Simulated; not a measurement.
# Energy ranking of MoIr4 structures

These are results of an electronic-structure code, DFT PBE, scalar-relativistic, plane waves, PAW, not measurements. Settings: cutoff 420 eV, Γ-centred meshes spaced at most about 0.3 Å⁻¹, and about 0.25 Å⁻¹ or finer for metals (2π included), Gaussian smearing. Spin is collinear in cells that carry moments; the others ran without spin or lost their moments.

The zero of energy is the elements' standard structures at the same level; no fitted shifts are applied.

Temperature and zero-point effects are left out. The comparison covers the computed candidates alone. Spin–orbit coupling, which can matter for Ir, is left out. Another magnetic order may lie lower.

Invented guesses and database cells were relaxed alike, and ends that match in structure, energy and magnetic state were merged. ΔE counts from the first row. Coordination counts all near atoms (those within 1.25 times the shortest distance at each site; a plus sign parts nearer from farther groups; a slash parts the counts of unlike sites). The ends were matched against large subsets of the Crystallography Open Database and the Materials Project, so a missing match doesn't prove that a structure is unreported.

```tsv
#	reached from	type and space group	atoms	Å³/atom	coordination	ΔE (meV/atom)	gap on mesh (eV)	moments	in databases
1	a Materials Project cell	R-3m (No. 166)	5	14.7	Mo 12, Ir 12	0	0.00	none	Materials Project
2	random cell	P6/mmm (No. 191)	5	18.0	Mo 6, Ir 5/8	1013	0.00	none	no match
3	CrGa4 type (Im-3m)	Im-3m (No. 229)	5	18.5	Mo 8, Ir 2+6	1111	0.00	none	no match
4	random cell	P-43m (No. 215)	5	18.2	Mo 4, Ir 1+3	1260	0.00	none	no match
5	random cell	P-6m2 (No. 187)	5	24.9	Mo 6, Ir 2/6/8	2024	0.00	none	no match
6	Ni4N type (Pm-3m)	Pm-3m (No. 221)	5	19.7	Mo 6, Ir 2/12+8	2121	0.00	none	no match
7	random cell	Pm-3m (No. 221)	5	20.9	Mo 12+8, Ir 2/6	2184	0.00	parallel, 3.0 μB	no match
```

The lowest: Space group R-3m (No. 166), trigonal, a = 2.743 Å, c = 33.857 Å. Around Mo lie 6 Mo at 2.74 Å and 6 Ir at 2.74 Å; Ir on its first site is surrounded by 9 Ir at 2.74–2.79 Å and 3 Mo at 2.74 Å; Ir on its second site is surrounded by 12 Ir at 2.72–2.79 Å. Its energy over the elements is −0.07 eV/atom. Whether it is stable depends on the other phases of the system, which aren't compared here. Materials Project cells can be hypothetical, and an observed structure of this formula, if there is one, may be missing.

```yaml
crystal:
  lattice:
    - [1.37153, 0.79185, 11.28557]
    - [-1.37153, 0.79185, 11.28557]
    - [0.00000, -1.58371, 11.28557]
  atoms:
    - { symbol: Mo, position: [0.00000, 0.00000, 0.00000] }
    - { symbol: Ir, position: [0.39953, 0.39953, 0.39953] }
    - { symbol: Ir, position: [0.80066, 0.80066, 0.80066] }
    - { symbol: Ir, position: [0.19934, 0.19934, 0.19934] }
    - { symbol: Ir, position: [0.60047, 0.60047, 0.60047] }
```

The second: Space group P6/mmm (No. 191), hexagonal, a = 4.504 Å, c = 5.128 Å. Around Mo lie 6 Ir at 2.60 Å; around Ir on its first site lie 5 Ir at 2.56–2.60 Å and 3 Mo at 2.60 Å; around Ir on its second site lie 5 Ir at 2.56–2.60 Å. Counting all near atoms, the first has Mo 12, Ir 12 and the second has Mo 6, Ir 5/8. Cells relaxed within their symmetry can be saddle points.

Space group P6/mmm (No. 191). a = 4.504 Å, b = 4.504 Å, c = 5.128 Å, α = 90.00°, β = 90.00°, γ = 120.00°
| atom | site | symmetry | x | y | z |
| --- | --- | --- | --- | --- | --- |
| Mo | 1a | 6/mmm | 0.0000 | 0.0000 | 0.0000 |
| Ir | 2c | -6m2 | 0.3333 | 0.6667 | 0.0000 |
| Ir | 2d | -6m2 | 0.3333 | 0.6667 | 0.5000 |

Some types were kept out of the candidates beforehand, so the set may lack a known form.
